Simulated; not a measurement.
Data:

SiS2:
```xyz
6
Lattice="-2.7067 4.7754 2.7634 2.7067 -4.7754 2.7634 2.7067 4.7754 -2.7634" Properties=species:S:1:pos:R:3 pbc="T T T"
S      1.1736     1.1404     0.0000
S      1.5331     3.6350     2.7634
S      1.5331     5.9158     0.0000
S      1.1736    -1.1404     2.7634
Si     0.0000     0.0000     4.1451
Si     0.0000     0.0000     1.3817
```

This is the PBE+D3(BJ)-relaxed structure.

### Question
All from PBE+D3(BJ) (plane waves, PAW), unless another level is named. Predict the band gap.

### Answer
2.61 eV (indirect).

### Question
And the smallest direct gap on the standard path?

### Answer
2.98 eV.

### Question
Next, the weight of the conduction-edge state by species (Voronoi cells)?

### Answer
S 69 %, Si 31 %.

### Question
Next, the weight of the valence-edge state by species (Voronoi cells)?

### Answer
S 97 %, Si 3 %.

Space group Ibam. Symmetry was held in the PBE+D3(BJ) relaxation.

Potentials: the later of the program's two PAW sets.
